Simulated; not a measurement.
An input:

Input:
```yaml
crystal:
  lattice:
    - [-1.4790145482, 1.4790145482, 1.4790145482]
    - [1.4790145482, -1.4790145482, 1.4790145482]
    - [1.4790145482, 1.4790145482, -1.4790145482]
  atoms:
    - { symbol: V, position: [0.0, 0.0, 0.0] }
kpoints:
  mp_grid: { grid: [19, 19, 19] }
basis: { xc_grid: 2 }
hamiltonian:
  xc: pbesol
  pseudopotentials: { paw: { folder: ./paw }, kind: paw }
scf:
  occupations: { method: gaussian, width: 0.1 }
relax:
  f_tol: 0.01
  max_steps: 60
  cell: { stress_tol: 0.015 }
output: { eigenvalues: true }
```

Task: How many symmetry operations and irreducible k-points will the run report?

Result: 48 operations, 220 of 6859 k-points.

Task: With a cutoff of 420 eV, how many plane waves at Γ?

Result: 249.

It took roughly 9 core-seconds on shared server cores.

Space group Im-3m (bcc (W type)). The PBEsol relaxation kept the symmetry of its start. No spin polarisation was allowed.

Potentials: the earlier of the program's two PAW sets. The files were generated under PBE; for other functionals the program regenerates the frozen cores, and for LDA and PBEsol the local potential too.

The program is a plane-wave DFT code.
